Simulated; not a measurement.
Crystals of one space group, with the same sites and like axis ratios (Fddd), relaxed and computed with PBE in a plane-wave PAW code.

| crystal | a (Å) | V (Å³/atom) | B₀ by P(V) fit (GPa) | ΔH_f (eV/atom) | spin order and moments (μB) |
|---|---|---|---|---|---|
| CoGe2 | 4.555 | 14.37 | 114 | 0.22 | moments vanished |
| NiGe2 | 4.702 | 15.26 | 95.6 | 0.14 | moments vanished |
| Ge2Rh | 4.702 | 15.90 | 122 | -0.08 | not spin-polarised |
| Ge2Pd | 4.832 | 17.21 | 96.0 | -0.07 | not spin-polarised |
| Ge2Pt | 4.754 | 17.52 | 103 | -0.01 | not spin-polarised |

Constructed cells (a structure type filled with these elements, in neither database checked): CoGe2, Fddd (Ge on 16f, Co on 8a); NiGe2, Fddd (Ge on 16f, Ni on 8a); Ge2Rh, Fddd (Ge on 16f, Rh on 8a); Ge2Pd, Fddd (Ge on 16f, Pd on 8a); Ge2Pt, Fddd (Ge on 16f, Pt on 8a). Began spin-polarised and lost the moments: CoGe2, Fddd (Ge on 16f, Co on 8a); NiGe2, Fddd (Ge on 16f, Ni on 8a). All cells were relaxed under the symmetry of their starts (and spin orders); stability against distortions was not tested throughout. Rows with no word on spin ran without spin polarisation. Spin–orbit coupling is left out wherever it is not named.

Potentials: the later of the program's two PAW sets.

Formation energies count from the lowest solids of the elements computed at the same level, not from gases.
